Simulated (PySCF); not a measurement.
A molecule has these computed properties:

```
Quantity                                                                                                   Value
----------------------------------------------------------------------------------------------------  ----------
highest occupied level (CAM-B3LYP/def2-TZVPD, PySCF; gas phase, geometry B3LYP-D3(BJ)/def2-TZVP)       -10.60 eV
mean static polarisability (CAM-B3LYP/def2-TZVPD, PySCF; gas phase, geometry B3LYP-D3(BJ)/def2-TZVP)  41.3 bohr³
orbital gap (PBE/def2-TZVPD, PySCF; gas phase, geometry B3LYP-D3(BJ)/def2-TZVP)                          4.40 eV
dipole moment (PBE/def2-TZVPD, PySCF; gas phase, geometry B3LYP-D3(BJ)/def2-TZVP)                         0.57 D
orbital gap (CAM-B3LYP/def2-TZVPD, PySCF; gas phase, geometry B3LYP-D3(BJ)/def2-TZVP)                    9.00 eV
highest occupied level (PBE/def2-TZVPD, PySCF; gas phase, geometry B3LYP-D3(BJ)/def2-TZVP)              -7.80 eV
dipole moment (CAM-B3LYP/def2-TZVPD, PySCF; gas phase, geometry B3LYP-D3(BJ)/def2-TZVP)                   0.59 D
mean static polarisability (PBE/def2-TZVPD, PySCF; gas phase, geometry B3LYP-D3(BJ)/def2-TZVP)        44.9 bohr³
```

**Question.** Identify it.
A. CdCl (SMILES [Cl][Cd], multiplicity 2)
B. CdClF (SMILES [F][Cd][Cl])
C. BiCl3 (SMILES [Cl][Bi]([Cl])[Cl])
D. ClSr (SMILES [Cl][Sr], multiplicity 2)

**Answer.** B, CdClF (SMILES [F][Cd][Cl]). The others differ: ClSr (SMILES [Cl][Sr], multiplicity 2) has dipole moment 4.76 D (PBE/def2-TZVPD, PySCF; gas phase, geometry B3LYP-D3(BJ)/def2-TZVPD) and mean static polarisability 179 bohr³ (PBE/def2-TZVPD, PySCF; gas phase, geometry B3LYP-D3(BJ)/def2-TZVPD); CdCl (SMILES [Cl][Cd], multiplicity 2) has dipole moment 3.71 D (CAM-B3LYP/def2-TZVPD, PySCF; gas phase, geometry r2SCAN-D4/def2-TZVPD) and dipole moment 3.27 D (PBE/def2-TZVPD, PySCF; gas phase, geometry r2SCAN-D4/def2-TZVPD); BiCl3 (SMILES [Cl][Bi]([Cl])[Cl]) has dipole moment 4.03 D (CAM-B3LYP/def2-TZVPD, PySCF; gas phase, geometry PBE0-D3(BJ)/def2-SVP) and dipole moment 3.75 D (PBE/def2-TZVPD, PySCF; gas phase, geometry B3LYP-D3(BJ)/def2-SVP).
